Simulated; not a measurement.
Input:

Input:
```yaml
crystal:
  lattice:
    - [1.9354368508, -7.1158597294, 0.0]
    - [1.9354368508, 7.1158597294, 0.0]
    - [0.0, 0.0, 3.6917560673]
  atoms:
    - { symbol: Y, position: [0.3624802661, 0.6375197339, 0.5] }
    - { symbol: Y, position: [0.6375197339, 0.3624802661, 0.5] }
    - { symbol: In, position: [0.0, 0.0, 0.0] }
    - { symbol: Ni, position: [0.7996215946, 0.2003784054, 0.0] }
    - { symbol: Ni, position: [0.2003784054, 0.7996215946, 0.0] }
kpoints:
  mp_grid: { grid: [11, 11, 11] }
  band_path:
    path:
      - [[0.0, 0.0, 0.0], [-0.5, 0.5, 0.0], [-0.2684945285, 0.7315054715, 0.0]]  # Γ-Y-C_0
      - [[0.2684945285, 0.2684945285, 0.0], [0.0, 0.0, 0.0], [0.0, 0.0, 0.5], [0.2684945285, 0.2684945285, 0.5]]  # Σ_0-Γ-Z-A_0
      - [[-0.2684945285, 0.7315054715, 0.5], [-0.5, 0.5, 0.5], [-0.5, 0.5, 0.0]]  # E_0-T-Y
      - [[0.0, 0.0, 0.0], [0.0, 0.5, 0.0], [0.0, 0.5, 0.5], [0.0, 0.0, 0.5], [-0.5, 0.5, 0.5]]  # Γ-S-R-Z-T
    npoints: 10
hamiltonian:
  xc: r2scan
  pseudopotentials: { paw: { folder: ./paw }, kind: paw }
scf:
  n_extra_bands: 10
  convergence: { dr2_threshold: 0.0000000001 }
  occupations: { method: gaussian, width: 0.1 }
checkpoint: { write: metal.run }
output:
  forces: true
  stress: true
  eigenvalues: true
  cutoff_correction: 700 eV
  dos:
    e_range: [-15.0, 12.0]
    de: 0.05
    nscf_kmesh: { grid: [17, 17, 17] }
    projected: { site_lists: { cell: [In, Ni, Y] } }
```

Output (shortened):

```
Pseudopotential: Y, paw, valence charge 11
Pseudopotential: In, paw, valence charge 13
Pseudopotential: Ni, paw, valence charge 18
Functional definition: r2SCAN
Crystal: 5 atoms, lattice volume = 101.688 Å³
Basis set: ecut = 500 eV, 2555 PW (Γ), exchange–correlation on 216×216×108 points (64 copies of the dense FFT grid, shifted against one another)
Bands: 46, of which v1, the nominal top of the filled ones, is band 36 counted from 1 (35 counted from 0)
Symmetry: 8 space group operations
Space group: Cmmm (ITA 65), of the structure as read, at distance tolerance 4.7e-5 Å
k-points: 216 of 1331
SCF iter   1: F=—  HF=-25024.893009 eV  |F-HF|=—  |Δ(HF+E_count)|=         —  Δρ=3.85e-2  dr2=4.44e0  dr2_τ=1.74e-1  ethr=3.10e-3  ⟨swp⟩=6.0  Hψ=36493  notcnv=0  defer=12
preconditioner: auto → Kerker (q_TF=auto, 2.570 Å⁻¹)
SCF iter   2: F=—  HF=-25024.884208 eV  |F-HF|=—  |Δ(HF+E_count)|=   8.80e-3  Δρ=4.64e-2  dr2=1.48e0  dr2_τ=1.89e-2  ethr=3.10e-3  ⟨swp⟩=2.4  Hψ=15438  notcnv=0  defer=827
SCF iter   3: F=—  HF=-25024.962036 eV  |F-HF|=—  |Δ(HF+E_count)|=   7.78e-2  Δρ=5.48e-2  dr2=3.87e0  dr2_τ=8.93e-3  ethr=2.09e-3  ⟨swp⟩=2.1  Hψ=14521  notcnv=0  defer=837  recentre
SCF iter   4: F=—  HF=-25024.770425 eV  |F-HF|=—  |Δ(HF+E_count)|=   1.92e-1  Δρ=1.74e-2  dr2=5.99e-1  dr2_τ=6.00e-3  ethr=2.09e-3  ⟨swp⟩=2.1  Hψ=14337  notcnv=0  defer=834
SCF iter   5: F=—  HF=-25024.698635 eV  |F-HF|=—  |Δ(HF+E_count)|=   7.18e-2  Δρ=1.72e-2  dr2=1.92e-1  dr2_τ=3.60e-3  ethr=8.44e-4  ⟨swp⟩=2.3  Hψ=14538  notcnv=0  defer=822
SCF iter   6: F=—  HF=-25024.693615 eV  |F-HF|=—  |Δ(HF+E_count)|=   5.02e-3  Δρ=6.88e-3  dr2=3.32e-2  dr2_τ=1.05e-4  ethr=2.70e-4  ⟨swp⟩=2.0  Hψ=11795  notcnv=0  defer=828
SCF iter   7: F=—  HF=-25024.691700 eV  |F-HF|=—  |Δ(HF+E_count)|=   1.91e-3  Δρ=3.58e-4  dr2=3.10e-4  dr2_τ=7.41e-6  ethr=4.68e-5  ⟨swp⟩=1.8  Hψ=10140  notcnv=0  defer=828
SCF iter   8: F=—  HF=-25024.691775 eV  |F-HF|=—  |Δ(HF+E_count)|=   7.55e-5  Δρ=6.78e-4  dr2=3.91e-4  dr2_τ=2.36e-6  ethr=4.37e-7  ⟨swp⟩=2.0  Hψ=12217  notcnv=0  defer=828
SCF iter  14: F=-25024.691872 eV  HF=-25024.691872 eV  |F-HF|=2.91e-11  |Δ(HF+E_count)|=  3.82e-10  Δρ=2.59e-7  dr2=9.40e-11  dr2_τ=1.54e-12  ethr=1.00e-12  ⟨swp⟩=9.8  Hψ=50215  notcnv=0
SCF 1 converged in 14 iterations: F = -25024.691872 eV  dr2 = 9.40e-11
NSCF: frozen V_eff on 114 k-points
NSCF: frozen V_eff on 729 k-points
WARN: pass on a band path, mesh or list of k-points …
SCF converged after 14 iterations
Free energy (F): -25024.691872 eV
Harris-Foulkes:  -25024.691872 eV  (|F-HF|=2.91e-11)
Internal energy: -25024.680013 eV  (E = F + TS)
E sigma→0 (E₀):  -25024.685942 eV
Entropy (-TS):   -0.011859 eV (-2.372 meV/atom)
Estimated correction to a cutoff of 700 eV: -0.006695 eV
Fermi energy:    12.659731 eV
--- Per-component energies (eV) ---
  E_band       = -982.777277
  E_kinetic    = 1536.531148
  E_local      = -10968.586815  (includes V_loc(G=0)·N_el)
  E_nonlocal   = 154.346535
  E_hartree    = 5374.422520
  E_xc         = -698.421056
  E_vxc        = -879.159411  (∫ρ·V_xc dr)
  E_paw        = -13244.962036  (= ΣΔE_a)
  E_vpaw       = -1629.071188  (= ΣTr[D̂ρ^β])
  E_aug_tail   = 0.000902  (compensation charges beyond the density's cutoff)
  E_vtau       = 54.316852  (kinetic-family band-sum trace: ∫τ·v_τ [+ j·A + Jᵃ·Aᵃ] dr)
  E_ewald      = -7178.068720
  E_core_change = 0.057510  (= ΣΔE_core)
  E_smearing   = -0.011859  (= −TS)
  E_closure    = 0.000000  (closes the sum)
  Σ components = -25024.691872   (vs F -25024.691872, Δ=0.00e0)
  [band-id]    e_kinetic+e_local+e_nonlocal+2·e_hartree+e_vxc+e_vpaw+e_augmentation_tail+e_vtau = -982.776937   (vs E_band -982.777277, Δ=3.40e-4)
--- Forces (eV/Å), atoms counted from 1 ---
  atom   1  Y      0.00000000     0.00017023     0.00000000
  atom   2  Y      0.00000000    -0.00017023     0.00000000
  atom   3  In     0.00000000     0.00000000     0.00000000
  atom   4  Ni     0.00000000     0.00062761     0.00000000
  atom   5  Ni     0.00000000    -0.00062761     0.00000000
  max |Σ_I F_I| component: 0.0 eV/Å
--- Stress (GPa, compression-positive) ---
       -0.004960       0.000000       0.000000
        0.000000      -0.007799       0.000000
        0.000000       0.000000       0.005284
  P = ⅓ Tr σ = -0.0025 GPa (-0.025 kbar)
--- Band table (eV; the first three rows and the last of 216) ---
  k-point 0: bands = ["-93.9161", "-93.8972", "-52.8915", "-52.8445", "-52.8265", "-52.8012", "-52.7798", "-52.7497", "-31.2693", "-31.2504", "-10.7975", "-10.5947", "-10.5580", "-10.5501", "-10.5110", "-10.4877", "-2.1243", "-2.0210", "-2.0200", "-1.9878", …
  k-point 1: bands = ["-93.9161", "-93.8972", "-52.8915", "-52.8446", "-52.8266", "-52.8012", "-52.7798", "-52.7497", "-31.2679", "-31.2491", "-10.7939", "-10.5929", "-10.5563", "-10.5482", "-10.5343", "-10.5084", "-2.1138", "-2.0251", "-2.0171", "-1.9883", …
  k-point 2: bands = ["-93.9161", "-93.8972", "-52.8915", "-52.8448", "-52.8267", "-52.8012", "-52.7797", "-52.7496", "-31.2640", "-31.2455", "-10.7843", "-10.5960", "-10.5881", "-10.5639", "-10.5517", "-10.5426", "-2.0885", "-2.0360", "-2.0066", "-1.9956", …
  k-point 215: bands = ["-93.9161", "-93.8972", "-52.8915", "-52.8455", "-52.8273", "-52.8011", "-52.7797", "-52.7496", "-31.2476", "-31.2380", "-10.7766", "-10.7511", "-10.6852", "-10.5954", "-10.5807", "-10.5286", "-2.0711", "-2.0432", "-2.0398", "-1.9937", …
```

Cost: very roughly 7 core-minutes on shared cores.

The first step of the workflow began from a Materials Project structure, measured or hypothetical; the Crystallography Open Database copy checked does not list it. Whether it is the stable phase at ambient conditions was not checked. The r²SCAN relaxation kept the symmetry of its start; whether a distortion lowers the energy is not shown. No spin polarisation was allowed. Scalar-relativistic: spin–orbit coupling is off unless named, which matters more the heavier the elements.

Potentials: the earlier of the program's two PAW sets. The files were generated under PBE; for other functionals the program regenerates the frozen cores, and for LDA and PBEsol the local potential too.

The program is a plane-wave DFT code.
